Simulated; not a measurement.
GaSb (zinc blende, space group No. 216) at seven volumes, the unnamed program at the PBEsol level (PAW), scaled uniformly. One row is withheld.

| V (Å³/atom) | P (GPa) |
|---|---|
| 25.971 | 6.08 |
| 26.828 | 3.68 |
| 27.684 | ? |
| 28.540 | -0.01 |
| 29.396 | -1.43 |
| 30.252 | -2.62 |
| 31.109 | -3.63 |

Question: Fit the shown pressures and predict the withheld one.

Answer: P = (3/2)B₀(x^(7/2) − x^(5/2))[1 + (3/4)(B′ − 4)(x − 1)] with x = (V₀/V)^(2/3). Least squares on the six rows gives V₀ = 28.534 Å³/atom, B₀ = 51.6 GPa, B′ = 4.77. At V = 27.684, x = 1.0204 and P = 1.68 GPa. The run itself gave 1.67 GPa.

Space group F-43m (zinc blende). The PBEsol relaxation kept the symmetry of its start; phonons on a q-mesh show no instability. Spin–orbit coupling is left out wherever it is not named.

Potentials: the earlier of the program's two PAW sets. The files were generated under PBE; for other functionals the program regenerates the frozen cores, and for LDA and PBEsol the local potential too.
